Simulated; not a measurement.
An input:

Input:
```yaml
crystal:
  lattice:
    - [2.82555, 0.0, 0.0]
    - [0.0, 2.82555, 0.0]
    - [0.0, 0.0, 3.91602]
  atoms:
    - { symbol: Ag, position: [0.0, 0.0, 0.0] }
    - { symbol: W, position: [0.5, 0.5, 0.5] }
kpoints:
  mp_grid: { grid: [12, 12, 9] }
basis: { xc_grid: 2 }
hamiltonian:
  xc: pbe
  pseudopotentials: { kind: paw }
scf:
  occupations: { method: gaussian, width: 0.1 }
relax:
  f_tol: 0.02
  max_steps: 150
  cell: {}
output: { eigenvalues: true }
```

Task: How many symmetry operations and irreducible k-points will the run report?

Result: 16 operations, 140 of 1296 k-points.

Task: With a cutoff of 420 eV, how many plane waves at Γ?

Result: 625.

It took roughly 50 core-seconds on shared server cores.

Space group P4/mmm (L1₀ or tetragonal B2). The start of the workflow was typed in or built on a structure type; neither database checked (COD, Materials Project) lists it. Whether it is the stable phase at ambient conditions was not checked. Symmetry was held in the PBE relaxation; its stability against distortions is not shown here. No spin polarisation was allowed. Its formation energy is positive at this level, so the cell may be metastable or incomplete. Scalar-relativistic: spin–orbit coupling is off unless named, which matters more the heavier the elements.

Potentials: the later of the program's two PAW sets.

The program is a plane-wave DFT code.
